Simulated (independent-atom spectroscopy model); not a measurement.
k-ratios are calculated against notional pure-element standards by Monte Carlo with 8000 tracks; absorption is included, secondary fluorescence is not, and H to Be give no line.

**Question.** At 20 keV and take-off angle 40° a compound of density 5.977 g/cm³ gives the k-ratios Ta Lα 0.234, Cu Kα 0.293, Te Lα 0.157, Se Lα 0.124, S Kα 0.0307. It holds only these elements. What is its simplest formula?

**Answer.** The composition follows by iterating the matrix correction: TaCu₃TeSe₂S, with mass fractions Ta 26.3 %, Cu 27.7 %, Te 18.5 %, Se 22.9 %, S 4.7 %. The matrix corrections, mass fraction over k-ratio, are Ta 1.12, Cu 0.94, Te 1.18, Se 1.85, S 1.52; the escaping fractions of the generated X-rays are Ta 0.96, Cu 0.96, Te 0.78, Se 0.35, S 0.49.

Run: 0.97 s of CPU time on 1 thread of Intel(R) Xeon(R) Processor @ 2.60GHz (shared host), peak memory 0.87 GiB. The time includes the standards where they had not yet been cached.
